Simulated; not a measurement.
AlCu (space group C2/m)

```
AlCu
1.0
    5.90996    -2.00618     0.00000
    5.90996     2.00618     0.00000
   -3.86862     0.00000     5.55959
Cu Al
5 5
Direct
  0.00000   0.00000   0.00000
  0.25816   0.25816   0.23991
  0.74184   0.74184   0.76009
  0.10948   0.10948   0.77284
  0.89052   0.89052   0.22716
  0.50000   0.50000   0.50000
  0.15490   0.15490   0.45942
  0.84510   0.84510   0.54058
  0.37704   0.37704   0.99452
  0.62296   0.62296   0.00548
```

The slice is a (100) plane (indices of the conventional cell) through the point (0.377, 0.377, 0.995) (fractional), spanned by u = [1 -1 0] and v = [001] in vectors of this cell: u (4.01 Å) and v (6.77 Å, at 90° to u). It covers one period; positions are fractions (u, v).

All values below come from LDA (plane waves to 420 eV, PAW, scalar-relativistic). k mesh 12×12×8. Inside the PAW spheres the values are not all-electron values, and peaks at nuclei hang on which shells count as valence. AlCu is run without spin polarisation. AlCu was relaxed with its symmetry unable to fall.

Task: Sketch the electrostatic potential energy of an electron, from the cell's mean on this plane as a map.

Result: 
```
|xxxxxxxxxx00446666666666664400xxxxxxxx|
|xxxxxxxxxx22555555555555555522xxxxxxxx|
|xxxxxxxx003355555544445555553300xxxxxx|
|xxxxxx0033556666554444556666553300xxxx|
|00002244667777665555555566777766442200|
|44556677888888776655556677888888776655|
|77778888888888776655556677888888888877|
|99999999888877554433334455778888999999|
|99999999886644220000000022446688999999|
|99999988774400xxxxxxxxxxxx004477889999|
|999999885511xxxxxxxxxxxxxxxx1155889999|
|999988774400xxxxxxxxxxxxxxxx0044778899|
|999988663300xxxxxxxxxxxxxxxx0033668899|
|998888663300xxxxxxxxxxxxxxxx0033668888|
|887777664400xxxxxxxxxxxxxxxx0044667777|
|666666664411xxxxxxxxxxxxxxxx1144666666|
|44445555553300xxxxxxxxxxxx003355555544|
|22334455555533110000000011335555554433|
|00113344666655442211112244556666443311|
|00002244666655442211112244556666442200|
|0011334455554400xxxxxxxx00445555443311|
|223344555544xxxxxxxxxxxxxxxx4455554433|
|444455665522xxxxxxxxxxxxxxxx2255665544|
|6666666655xxxxxxxxxxxxxxxxxxxx55666666|
|6666666644xxxxxxxxxxxxxxxxxxxx44666666|
|4444555544xxxxxxxxxxxxxxxxxxxx44555544|
|000011333311xxxxxxxxxxxxxxxx1133331100|
|xxxxxx002222xxxxxxxxxxxxxxxx222200xxxx|
|xxxxxxxx00222200xxxxxxxx00222200xxxxxx|
|xxxxxxxxxx11444444333344444411xxxxxxxx|
|xxxxxxxxxx00446666666666664400xxxxxxxx|
|xxxxxxxxxx00446677777777664400xxxxxxxx|
```
Scale: ten equal steps from 2.00 (start of '0') to 10.33 (end of '9'), in the order '0123456789'. Values: electrostatic potential energy of an electron, from the cell's mean, in eV. The map has 19 points along u (two characters each, u = 0 at the left) and 32 along v (v = 0 in the bottom row). Points within 1 Å of a nucleus are blanked (x), as the pseudised field means little there. Values under 2 eV are set to 2. The zero, the cell's mean, hangs on the PAW cores.
